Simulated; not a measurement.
Input file for the program:

Input:
```yaml
crystal:
  lattice:
    - [-3.0086755908, 3.0086755908, 5.950613765]
    - [3.0086755908, -3.0086755908, 5.950613765]
    - [3.0086755908, 3.0086755908, -5.950613765]
  atoms:
    - { symbol: Zn, position: [0.0, 0.0, 0.0] }
    - { symbol: Ga, position: [0.5, 0.5, 0.0] }
    - { symbol: Ga, position: [0.25, 0.75, 0.5] }
    - { symbol: Te, position: [0.397532633, 0.8943666592, 0.026851785] }
    - { symbol: Te, position: [0.1056333408, 0.1324851258, 0.5031659737] }
    - { symbol: Te, position: [0.8675148742, 0.370680848, 0.973148215] }
    - { symbol: Te, position: [0.629319152, 0.602467367, 0.4968340263] }
kpoints:
  mp_grid: { grid: [7, 7, 7] }
  band_path:
    path:
      - [[0.0, 0.0, 0.0], [0.0, 0.0, 0.5], [0.25, 0.25, 0.25], [0.0, 0.5, 0.0], [0.0, 0.0, 0.0], [0.5, 0.5, -0.5], [0.3139097633, 0.6860902367, -0.3139097633]]  # Γ-X-P-N-Γ-M-S
      - [[-0.3139097633, 0.3139097633, 0.3139097633], [0.0, 0.0, 0.0]]  # S_0-Γ
      - [[0.0, 0.0, 0.5], [-0.1278195265, 0.1278195265, 0.5]]  # X-R
      - [[0.5, 0.5, -0.1278195265], [0.5, 0.5, -0.5]]  # G-M
      - [VBM, CBM]
    npoints: 12
hamiltonian:
  xc: r2scan
  pseudopotentials: { kind: paw }
scf:
  n_extra_bands: 14
  convergence: { dr2_threshold: 0.0000000001 }
  occupations: { method: fixed }
checkpoint: { write: static.run }
output:
  forces: true
  stress: true
  eigenvalues: true
  cutoff_correction: 700 eV
  dos:
    e_range: [-15.0, 12.0]
    de: 0.05
    nscf_kmesh: { grid: [10, 10, 10] }
    projected: { site_lists: { cell: [Ga, Te, Zn] } }
```

Output (shortened):

```
Pseudopotential: Zn, paw, valence charge 12
Pseudopotential: Ga, paw, valence charge 13
Pseudopotential: Te, paw, valence charge 16
Functional definition: r2SCAN
Crystal: 7 atoms, lattice volume = 215.463 Å³
Basis set: ecut = 500 eV, 5501 PW (Γ), exchange–correlation on 216×216×216 points (64 copies of the dense FFT grid, shifted against one another)
Bands: 65, of which v1, the nominal top of the filled ones, is band 51 counted from 1 (50 counted from 0)
Symmetry: 4 space group operations
Space group: I-4 (ITA 82), of the structure as read, at distance tolerance 6.0e-5 Å
k-points: 52 of 343 (time reversal used)
SCF iter   1: F=—  HF=-38888.783003 eV  |F-HF|=—  |Δ(HF+E_count)|=         —  Δρ=8.13e-3  dr2=6.22e-2  dr2_τ=9.07e-3  ethr=1.77e-3  ⟨swp⟩=4.8  Hψ=11112  notcnv=0  defer=624
preconditioner: auto → Resta (q_TF=auto, 2.409 Å⁻¹)
SCF iter   2: F=—  HF=-38888.795768 eV  |F-HF|=—  |Δ(HF+E_count)|=   1.28e-2  Δρ=1.79e-3  dr2=6.45e-3  dr2_τ=2.51e-4  ethr=6.10e-5  ⟨swp⟩=2.1  Hψ=5624  notcnv=0  defer=624
SCF iter   3: F=—  HF=-38888.793925 eV  |F-HF|=—  |Δ(HF+E_count)|=   1.84e-3  Δρ=1.81e-3  dr2=3.65e-3  dr2_τ=2.77e-5  ethr=6.33e-6  ⟨swp⟩=2.0  Hψ=4718  notcnv=0  defer=624
SCF iter   4: F=—  HF=-38888.794516 eV  |F-HF|=—  |Δ(HF+E_count)|=   5.91e-4  Δρ=6.16e-4  dr2=4.73e-4  dr2_τ=8.11e-6  ethr=3.58e-6  ⟨swp⟩=2.0  Hψ=4718  notcnv=0  defer=624
SCF iter   5: F=—  HF=-38888.794260 eV  |F-HF|=—  |Δ(HF+E_count)|=   2.57e-4  Δρ=1.49e-4  dr2=3.74e-5  dr2_τ=8.76e-7  ethr=4.64e-7  ⟨swp⟩=2.0  Hψ=5616  notcnv=0  defer=621
SCF iter   6: F=—  HF=-38888.794275 eV  |F-HF|=—  |Δ(HF+E_count)|=   1.59e-5  Δρ=4.91e-5  dr2=5.86e-6  dr2_τ=1.14e-7  ethr=3.67e-8  ⟨swp⟩=3.0  Hψ=5654  notcnv=0  defer=398
SCF iter   7: F=—  HF=-38888.794275 eV  |F-HF|=—  |Δ(HF+E_count)|=   4.56e-7  Δρ=1.78e-5  dr2=1.04e-6  dr2_τ=5.34e-9  ethr=5.74e-9  ⟨swp⟩=3.0  Hψ=6127  notcnv=0  defer=378
SCF iter   8: F=—  HF=-38888.794275 eV  |F-HF|=—  |Δ(HF+E_count)|=   2.14e-7  Δρ=5.46e-6  dr2=6.25e-8  dr2_τ=1.07e-9  ethr=1.02e-9  ⟨swp⟩=2.0  Hψ=4094  notcnv=0  defer=378
SCF iter  12: F=-38888.794275 eV  HF=-38888.794275 eV  |F-HF|=2.91e-11  |Δ(HF+E_count)|=  7.28e-11  Δρ=1.13e-7  dr2=3.45e-11  dr2_τ=6.50e-13  ethr=1.00e-12  ⟨swp⟩=14.1  Hψ=19623  notcnv=0
SCF 1 converged in 12 iterations: F = -38888.794275 eV  dr2 = 3.45e-11
NSCF: frozen V_eff on 36 k-points
NSCF: frozen V_eff on 36 k-points
NSCF: frozen V_eff on 36 k-points
NSCF: frozen V_eff on 36 k-points
NSCF: frozen V_eff on 8 k-points
NSCF: frozen V_eff on 17 k-points
NSCF: frozen V_eff on 13 k-points
NSCF: frozen V_eff on 11 k-points
NSCF: frozen V_eff on 11 k-points
NSCF: frozen V_eff on 125 k-points
NSCF: frozen V_eff on 144 k-points
SCF converged after 12 iterations
Free energy (F): -38888.794275 eV
Harris-Foulkes:  -38888.794275 eV  (|F-HF|=2.91e-11)
Internal energy: -38888.794275 eV  (E = F + TS)
E sigma→0 (E₀):  -38888.794275 eV
Estimated correction to a cutoff of 700 eV: -0.005182 eV
Fermi energy:    6.647589 eV
--- Per-component energies (eV) ---
  E_band       = -1336.932198
  E_kinetic    = 1079.433697
  E_local      = -11944.443301  (includes V_loc(G=0)·N_el)
  E_nonlocal   = 231.260572
  E_hartree    = 6352.984208
  E_xc         = -707.145134
  E_vxc        = -615.985516  (∫ρ·V_xc dr)
  E_paw        = -24605.441081  (= ΣΔE_a)
  E_vpaw       = -2829.477257  (= ΣTr[D̂ρ^β])
  E_aug_tail   = -0.000285  (compensation charges beyond the density's cutoff)
  E_vtau       = 36.311812  (kinetic-family band-sum trace: ∫τ·v_τ [+ j·A + Jᵃ·Aᵃ] dr)
  E_ewald      = -9295.093615
  E_core_change = -0.349337  (= ΣΔE_core)
  E_smearing   =  0.000000  (= −TS)
  E_closure    =  0.000000  (closes the sum)
  Σ components = -38888.794275   (vs F -38888.794275, Δ=0.00e0)
  [band-id]    e_kinetic+e_local+e_nonlocal+2·e_hartree+e_vxc+e_vpaw+e_augmentation_tail+e_vtau = -1336.931862   (vs E_band -1336.932198, Δ=3.36e-4)
--- Forces (eV/Å), atoms counted from 1 ---
  atom   1  Zn     0.00000000     0.00000000     0.00000000
  atom   2  Ga     0.00000000     0.00000000     0.00000000
  atom   3  Ga     0.00000000     0.00000000     0.00000000
  atom   4  Te     0.00032113    -0.00011315    -0.00003192
  atom   5  Te    -0.00011315    -0.00032113     0.00003192
  atom   6  Te    -0.00032113     0.00011315    -0.00003192
  atom   7  Te     0.00011315     0.00032113     0.00003192
  max |Σ_I F_I| component: 1.39e-17 eV/Å
--- Stress (GPa, compression-positive) ---
        0.001747       0.000000       0.000000
        0.000000       0.001747       0.000000
        0.000000       0.000000      -0.002092
  P = ⅓ Tr σ = 0.0005 GPa (0.005 kbar)
--- Band table (eV; the first three rows and the last of 52) ---
  k-point 0: bands = ["-30.4893", "-30.4885", "-30.4871", "-30.4871", "-30.4845", "-30.4838", "-30.4837", "-30.4837", "-30.4031", "-30.4023", "-30.4019", "-30.4019", "-30.3757", "-30.3751", "-30.3743", "-30.3743", "-30.3552", "-30.3543", "-30.3539", …
  k-point 1: bands = ["-30.4891", "-30.4884", "-30.4873", "-30.4872", "-30.4844", "-30.4839", "-30.4838", "-30.4837", "-30.4030", "-30.4023", "-30.4020", "-30.4019", "-30.3757", "-30.3750", "-30.3743", "-30.3743", "-30.3551", "-30.3543", "-30.3540", …
  k-point 2: bands = ["-30.4886", "-30.4881", "-30.4877", "-30.4874", "-30.4843", "-30.4840", "-30.4839", "-30.4836", "-30.4028", "-30.4023", "-30.4021", "-30.4020", "-30.3756", "-30.3749", "-30.3744", "-30.3743", "-30.3549", "-30.3543", "-30.3542", …
  k-point 51: bands = ["-30.4890", "-30.4889", "-30.4871", "-30.4871", "-30.4845", "-30.4839", "-30.4839", "-30.4835", "-30.4029", "-30.4025", "-30.4020", "-30.4019", "-30.3762", "-30.3746", "-30.3743", "-30.3743", "-30.3558", "-30.3540", "-30.3540", …
```

Cost: very roughly 18 core-minutes on shared cores.

The first step of the workflow began from a Materials Project structure, measured or hypothetical; the Crystallography Open Database copy checked does not list it. Its standing as an ambient phase is unchecked. The cell was relaxed with r²SCAN under the symmetry of its start; whether a distortion lowers the energy is not shown. Scalar-relativistic: spin–orbit coupling is off unless named, which matters more the heavier the elements.

Potentials: the later of the program's two PAW sets.

The program is a plane-wave DFT code.
